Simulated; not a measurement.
V$_{2}$N, in the lowest of the structures calculated here: P-31m (No. 162), hP9; a = b = 4.8501 Å, c = 4.4903 Å, α = β = 90.00°, γ = 120.00°; V 6k (0.336, 0.336, 0.753); N 1a (0.000, 0.000, 0.000); N 2d (0.333, 0.667, 0.500). Method: PBEsol (plane waves to 420 eV, PAW, scalar-relativistic). Element references, the lowest calculated here: V (Im-3m), N (Pa-3); gases are represented by their molecular solids.

Total energies (eV/atom, σ → 0; comparable only within this code, potentials and settings):

| phase | E (eV/atom) |
|---|---|
| V2N (P-31m) | -2050.805 |
| V (Im-3m) | -2885.289 |
| N (Pa-3) | -378.482 |

### Question
What is the formation energy of this P-31m form of V2N from the elements?

### Answer
E_f = -2050.805 − [2 × (-2885.289) + 1 × (-378.482)] / 3 = -1.12 eV/atom (-3.4 eV per formula unit).

Static energies, no anion corrections, no zero-point energy. Values are rounded to 0.01 eV/atom. The compounds carry no spin polarisation.
